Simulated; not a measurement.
Na₃TaO₄ under compression: one row to predict

It was reached by relaxing an invented guess, and it needn't be the stable form of this composition.

Level of theory: DFT PBE, scalar-relativistic, plane waves, PAW. Settings of the last relaxation (16-atom cell): 420 eV, 4×4×6 k points, Gaussian smearing of 0.02 eV, no spin polarisation.

```xyz
16
Lattice="5.8377 0.0000 0.0000 0.0000 6.6412 0.0000 -1.8361 0.0000 5.1817" Properties=species:S:1:pos:R:3 pbc="T T T"
Na   -1.3771    2.5160    3.8863
Na   -0.4590    4.1252    1.2954
Na    1.5418    4.1078    3.8863
Na    1.5418    0.8114    3.8863
Na    2.4598    2.5334    1.2954
Na    2.4598    5.8299    1.2954
Ta   -0.4590    0.9267    1.2954
Ta   -1.3771    5.7145    3.8863
O     3.7954    0.6563    2.5401
O     1.1242    0.6563    0.0507
O     4.4511    2.2098    0.2287
O     0.4685    2.2098    2.3622
O     0.2062    5.9849    2.6416
O     2.8773    5.9849    5.1310
O     3.5331    4.4314    2.8195
O    -0.4496    4.4314    4.9531
```

The cell was set to several volumes, with shape and atoms relaxed at each where symmetry leaves them free. Pressure is positive in compression, and energies count from the lowest row.

| row | V (Å³/atom) | P (GPa) | ΔE (meV/atom) | gap on mesh (eV) |
| --- | --- | --- | --- | --- |
| 1 | 11.049 | 12.06 | 49.7 | 4.74 |
| 2 | 11.426 | 8.17 | 26.0 | 4.73 |
| 3 | 11.802 | ? | ? | ? |
| 4 | 12.179 | 2.21 | 2.5 | 4.69 |
| 5 | 12.556 | 0.00 | 0.0 | 4.67 |
| 6 | 12.932 | -1.85 | 2.3 | 4.44 |
| 7 | 13.309 | -3.33 | 8.4 | 4.22 |
| 8 | 13.811 | -4.78 | 21.2 | 3.96 |

Problem. Find B = −V·ΔP/ΔV from rows 4 and 6 and from rows 1 and 2, and from the two its slope B′ and its value B0 at zero pressure.

Solution. Rows 4 and 6 give −(12.179 + 12.932)/2 × (-1.85 − (2.21))/(12.932 − 12.179) = 67.7 GPa at a mean pressure of 0.18 GPa. Rows 1 and 2 give −(11.049 + 11.426)/2 × (8.17 − (12.06))/(11.426 − 11.049) = 116.0 GPa at a mean pressure of 10.12 GPa. So B′ = (116.0 − 67.7)/(10.12 − (0.18)) = 4.86 and B0 = 67.7 − 4.86 × (0.18) = 66.8 GPa. A third-order Birch–Murnaghan fit to all the energies gives B0 = 66.6 GPa and B′ = 5.6.

Problem. Estimate the pressure and energy of row 3.

Solution. From row 5, V0 = 12.556 × (1 + (0.00)/66.8) = 12.556 Å³/atom. Murnaghan's form P = (B0/B′)·[(V0/V)^B′ − 1] gives (66.8/4.86) × [(12.556/11.802)^4.86 − 1] = 4.83 GPa; the computed pressure is 4.92 GPa, so the estimate is off by -0.09 GPa. The work of compression from row 4, with the mean of the two pressures, gives ΔE = 2.5 + (4.83 + 2.21)/2 × (12.179 − 11.802)/160.2 × 1000 = 10.8 meV/atom (1 eV/Å³ = 160.2 GPa); the computed value is 10.8 meV/atom.

Problem. Fit the gap against pressure through the other rows and estimate it at the computed pressure of row 3.

Solution. Over the 7 rows the mean pressure is 1.7829 GPa and the mean gap is 4.493 eV. The sums of products of deviations are S_xx = 232.2 and S_xy = 8.907, so the slope is 8.907/232.2 = 0.03836 (r = 0.79, rms misfit 0.17 eV). At 4.92 GPa the line gives 4.493 + (0.03836) × (4.92 − 1.7829) = 4.61 eV. The computed value is 4.72 eV, so the line is off by -0.11 eV, less than the largest miss among the fitted rows (0.28 eV). The rows follow a line poorly: the gap bends, or the lowest transition changes along the series.

Spin–orbit coupling, which can matter for Ta, is left out. Kohn–Sham gaps at this level usually fall short of measured ones. All volumes keep the k mesh of the relaxed cell. A later test with randomly moved atoms came back to the same energy, though modes that don't fit the test's cell weren't probed.

Wall-clock times with 16 atoms in the input, where recorded: PBE cell relaxation (2 runs), 30 s to 1.7 min each; PBE fixed-volume relaxation (7 runs), 1.8 to 3 min each. They ran on one thread of Intel Xeon 6975P-C (Granite Rapids). Launch command: `dft run input.yaml --threads 1 --pin off --max-ram 2560MiB --backend cpu --events-out ev --progress --plain --runs-dir out`. This isn't a like-for-like benchmark. The hosts were shared, and the program was a development build.
